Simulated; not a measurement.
**Computed generalised stacking-fault energy along a line: hypothetical TeO2 (fluorite)**

Generalised stacking fault of hypothetical TeO₂ (fluorite) on the {100} plane. The cell below holds the perfect crystal with the plane normal along z; tilting its third vector by the shift puts one fault into each cell, between planes 1.33 Å apart, at fixed cell height.

```
TeO2
1.0
    3.76446     0.00000     0.00000
    0.00000     3.76446     0.00000
    1.88223     1.88223     7.98563
Te O
3 6
Direct
  0.00000   0.00000   0.91667
  0.33333   0.33333   0.25000
  0.66667   0.66667   0.58333
  0.91667   0.41667   0.08333
  0.25000   0.75000   0.41667
  0.58333   0.08333   0.75000
  0.41667   0.91667   0.08333
  0.75000   0.25000   0.41667
  0.08333   0.58333   0.75000
```

In-plane vectors a = (3.764, 0.000) Å, b = (0.000, 3.764) Å, area 14.17 Å². The shift is s times the vector a + b (length 5.324 Å), so s = 1 restores the start. The shift is rigid: no atom relaxes. γ = [E(shift) − E(0)] / area.

Level of theory: PBEsol (plane waves to 420 eV, PAW, scalar-relativistic). k mesh 8×8×8 (Γ-centred), Fermi-Dirac smearing 0.05 eV. Energies are extrapolated to zero smearing. Compression counts positive. As the smearing reaches across the gap at some points, the k mesh leaves noise in γ, roughly 0.02 J/m² as judged from a few cases. Faults lie only 8.0 Å apart, and holding the cell height and the atoms raises γ above its relaxed value. Spin-orbit coupling is left out, though Te is heavy. TeO2 was placed on the fluorite prototype; in this space group it isn't among the measured cells at hand, so it is a hypothetical phase, unless it forms under other conditions; the measured ambient cells at hand have space group No. 19 or 61 or 92. TeO2 was relaxed with its symmetry unable to fall. The zero of γ is zero shift.

```json
[
 {"shift (Å)": "0.000", "γ (meV/Å²)": "0", "σ normal to the fault (GPa)": "0.0"},
 {"shift (Å)": "0.444", "γ (meV/Å²)": "10", "σ normal to the fault (GPa)": "1.3"},
 {"shift (Å)": "0.887", "γ (meV/Å²)": "54", "σ normal to the fault (GPa)": "6.8"},
 {"shift (Å)": "1.331", "γ (meV/Å²)": "96", "σ normal to the fault (GPa)": "11.7"},
 {"shift (Å)": "1.775", "γ (meV/Å²)": "99", "σ normal to the fault (GPa)": "10.6"},
 {"shift (Å)": "2.218", "γ (meV/Å²)": "111", "σ normal to the fault (GPa)": "10.3"},
 {"shift (Å)": "2.662", "γ (meV/Å²)": "128", "σ normal to the fault (GPa)": "11.8"},
 {"shift (Å)": "3.106", "γ (meV/Å²)": "111", "σ normal to the fault (GPa)": "10.3"},
 {"shift (Å)": "3.549", "γ (meV/Å²)": "99", "σ normal to the fault (GPa)": "10.6"},
 {"shift (Å)": "3.993", "γ (meV/Å²)": "96", "σ normal to the fault (GPa)": "11.7"},
 {"shift (Å)": "4.436", "γ (meV/Å²)": "54", "σ normal to the fault (GPa)": "6.8"},
 {"shift (Å)": "4.880", "γ (meV/Å²)": "10", "σ normal to the fault (GPa)": "1.3"}
]
```

Summary:

Highest computed γ on the line: 2.05 J/m²
Position of the highest point: s = 0.500
Local minima between the ends: no computed point is one
Steepest slope dγ/d(shift) before the first maximum (spline): 19 GPa

(The slope of γ gives the shear force per area between the displaced halves; near zero shift its curvature is an elastic stiffness.)
